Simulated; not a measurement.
Ti₂N (anti-anatase, space group No. 141) at seven volumes, r²SCAN (plane waves, PAW), shape and atoms relaxed at each. One row is withheld.

```
V (Å³/atom)  P (GPa)
-----------  -------
11.444             ?
11.821         13.35
12.199          6.16
12.576         -0.01
12.953         -5.28
13.330         -9.80
13.708        -13.64
```

Fit the shown pressures and predict the withheld one.

Third-order Birch–Murnaghan: P = (3/2)B₀(x^(7/2) − x^(5/2))[1 + (3/4)(B′ − 4)(x − 1)] with x = (V₀/V)^(2/3). Least squares on the six rows gives V₀ = 12.575 Å³/atom, B₀ = 189.7 GPa, B′ = 4.20. At V = 11.444, x = 1.0648 and P = 21.80 GPa. The run itself gave 21.72 GPa.

Space group I4_1/amd (anti-anatase). The workflow started from an entry of the Crystallography Open Database (COD), which files this formula under 2 space groups. Whether it is the stable phase at ambient conditions was not checked. The cell was relaxed with r²SCAN under the symmetry of its start; its stability against distortions is not shown here. The run is not spin-polarised.

Potentials: the later of the program's two PAW sets.
